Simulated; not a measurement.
PtAs$_{2}$ (space group Pa-3)

```
CELL_PARAMETERS angstrom
      6.05844     0.00000     0.00000
      0.00000     6.05844     0.00000
      0.00000     0.00000     6.05844
ATOMIC_POSITIONS crystal
  As 0.38339 0.38339 0.38339
  As 0.61661 0.61661 0.61661
  As 0.11661 0.61661 0.88339
  As 0.88339 0.38339 0.11661
  As 0.88339 0.11661 0.61661
  As 0.11661 0.88339 0.38339
  As 0.61661 0.88339 0.11661
  As 0.38339 0.11661 0.88339
  Pt 0.00000 0.00000 0.00000
  Pt 0.50000 0.00000 0.50000
  Pt 0.50000 0.50000 0.00000
  Pt 0.00000 0.50000 0.50000
```

The atoms are displaced by Q × the pattern below (from a DFPT mode at Γ, largest move 1; Q in Å), at fixed cell. It is one choice among 3 degenerate patterns.

```tsv
atom	x	y	z
As1	0.002	0.040	0.217
As2	0.002	0.040	0.217
As3	0.002	0.040	-0.217
As4	0.002	0.040	-0.217
As5	-0.002	0.040	0.217
As6	-0.002	0.040	0.217
As7	-0.002	0.040	-0.217
As8	-0.002	0.040	-0.217
Pt9	0.126	-0.031	0.992
Pt10	0.126	-0.031	-0.992
Pt11	-0.126	-0.031	0.992
Pt12	-0.126	-0.031	-0.992
```

Computed with PBE (plane waves to 420 eV, PAW, scalar-relativistic). k mesh 5×5×5 (Γ-centred), Fermi-Dirac smearing 0.05 eV. E stands for the smeared free energy. As the smearing reaches across the gap at some points, energies and forces of such displacements shift with the k mesh and the smearing. PtAs2 is run without spin polarisation. PtAs2 was relaxed with its symmetry unable to fall. Spin-orbit coupling is left out, though Pt is heavy. ΔE is measured from the undisplaced structure. The last digit holds for this mesh only.

```csv
Q (Å),ΔE (meV/cell)
-0.180,972.7
-0.150,withheld
-0.120,433.8
-0.090,244.3
-0.060,108.7
-0.030,27.2
0.000,0.0
0.030,27.2
0.060,108.7
0.090,244.3
0.120,433.8
0.150,withheld
0.180,972.7
```

Q: Fit an even polynomial form (powers 2, 4) to the given rows and predict ΔE at Q = -0.150.

A: Least squares on the 11 given rows: ΔE = (30210)·Q² + (-5764)·Q⁴, in meV/cell with Q in Å; root-mean-square residual 0.03 meV/cell. At -0.150 the fit gives 676.8 meV/cell; the calculation gives 676.8 meV/cell, the same to the digits shown. The quadratic term alone would give 679.7 meV/cell.

(A displaced cell: forces are minus the slopes of the energy, force constants its curvatures, and phonons follow from these.)
